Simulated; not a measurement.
Relaxed-ion elastic tensor of NaNbO₃ in space group Pnma (No. 62; Na on 4c, Nb on 4a, O on 4c, O on 8d) in GPa (Voigt order), LDA in a plane-wave PAW code; density 4.82 g/cm³, 11.30 Å³ per atom.

```csv
,1,2,3,4,5,6
1,252,83.8,87.3,0.0,0.0,0.0
2,83.8,283,41.4,0.0,0.0,0.0
3,87.3,41.4,235,0.0,0.0,0.0
4,0.0,0.0,0.0,82.9,0.0,0.0
5,0.0,0.0,0.0,0.0,112,0.0
6,0.0,0.0,0.0,0.0,0.0,86.2
```

### Question
Is the crystal mechanically stable?

### Answer
Yes: the smallest eigenvalue of C is 82.9 GPa.

### Question
Work out the Voigt, Reuss and Hill averages.

### Answer
K_V = 133, K_R = 131, K_H = 132; G_V = 93.5, G_R = 90.9, G_H = 92.2 GPa.

### Question
Give Young's modulus, Poisson's ratio, Pugh's ratio and the universal anisotropy index.

### Answer
E = 9KG/(3K + G) = 224 GPa; ν = 0.22; K/G = 1.43 (brittle by the Pugh limit of 1.75); A_U = 5G_V/G_R + K_V/K_R − 6 = 0.15.

### Question
Estimate the sound speeds and the Debye temperature.

### Answer
v_l = √((K + 4G/3)/ρ) = 7280 m/s, v_t = √(G/ρ) = 4370 m/s, mean 4840 m/s; Θ = (h/k)(3n/4πV)^(1/3) v_m = 642 K.

### Question
Solve the Christoffel equation for the three sound speeds along x, y, z.

### Answer
Eigenvalues of C_ijkl n_j n_l equal ρv². In km/s, slowest first: x 4.23, 4.83, 7.24; y 4.15, 4.23, 7.67; z 4.15, 4.83, 6.98.

### Question
How much does each axis shrink under pressure?

### Answer
Linear compressibilities β_i = Σ_j S_ij (j = 1 to 3): x 2.1, y 2.5, z 3.1 per TPa.

The cell was relaxed with LDA under the symmetry of its start. At this level the phase is dynamically unstable (imaginary phonons). The run is not spin-polarised.

Potentials: the later of the program's two PAW sets.
